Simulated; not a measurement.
AlN:
```cif
data_AlN
_chemical_formula_sum 'Al1 N1'
_space_group_name_H-M_alt 'P 1'
_space_group_IT_number 1
_cell_length_a 2.87832
_cell_length_b 2.87832
_cell_length_c 2.87832
_cell_angle_alpha 60.000
_cell_angle_beta 60.000
_cell_angle_gamma 60.000
loop_
_space_group_symop_operation_xyz
  'x, y, z'
loop_
_atom_site_label
_atom_site_type_symbol
_atom_site_fract_x
_atom_site_fract_y
_atom_site_fract_z
_atom_site_occupancy
Al1 Al 0.00000 0.00000 0.00000 1
N1 N 0.50000 0.50000 0.50000 1
```

Relaxed with PBE.

Give the optical modes at the zone centre with their infrared and Raman activity from DFPT, PBE (plane waves, PAW).

Transverse frequencies, without the LO–TO term; a row sums one degenerate level.

| ω (cm⁻¹) | degeneracy | IR ((D/Å)²/amu) | Raman (Å⁴/amu) | activity | symmetry |
|---|---|---|---|---|---|
| 440 | 3 | 67.21 | 0 | IR | T1u |

How high does the top mode go among those that the LO–TO term moves?

860 cm⁻¹ for q along x.

Space group Fm-3m (rock salt). This is a known high-pressure phase of the composition, computed here at zero pressure and temperature. The PBE relaxation kept the symmetry of its start; phonons on a q-mesh show no instability.

Potentials: the later of the program's two PAW sets.
